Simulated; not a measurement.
An input:

Input:
```yaml
crystal:
  lattice:
    - [4.1799737157, 0.0, 0.0]
    - [-2.0899868579, 3.619963425, 0.0]
    - [0.0, 0.0, 11.80824071]
  atoms:
    - { symbol: Y, position: [0.0, 0.0, 0.8292196528] }
    - { symbol: Y, position: [0.0, 0.0, 0.1707803472] }
    - { symbol: Ga, position: [0.3333333333, 0.6666666667, 0.9718985716] }
    - { symbol: Ga, position: [0.6666666667, 0.3333333333, 0.0281014284] }
    - { symbol: I, position: [0.6666666667, 0.3333333333, 0.6593787666] }
    - { symbol: I, position: [0.3333333333, 0.6666666667, 0.3406212334] }
kpoints:
  mp_grid: { grid: [11, 11, 4] }
hamiltonian:
  xc: r2scan
  pseudopotentials: { kind: paw }
scf:
  occupations: { method: gaussian, width: 0.05 }
relax:
  f_tol: 0.01
  max_steps: 60
  cell: { stress_tol: 0.008 }
output: { eigenvalues: true }
```

**Question.** How many symmetry operations and irreducible k-points will the run report?

**Answer.** 12 operations, 58 of 484 k-points.

**Question.** With a cutoff of 500 eV, how many plane waves at Γ?

**Answer.** 4573.

It took very roughly 6 core-minutes on shared server cores.

Space group P-3m1. The first step of the workflow began from a Materials Project structure, measured or hypothetical; the Crystallography Open Database copy checked does not list it. Whether it is the stable phase at ambient conditions was not checked. The cell was relaxed with r²SCAN under the symmetry of its start; its stability against distortions is not shown here. No spin polarisation was allowed. A crystal of weakly bound layers computed without a dispersion correction: the cell and the soft elastic constants depend strongly on that. Spin–orbit coupling is left out wherever it is not named.

Potentials: the later of the program's two PAW sets.

The program is a plane-wave DFT code.
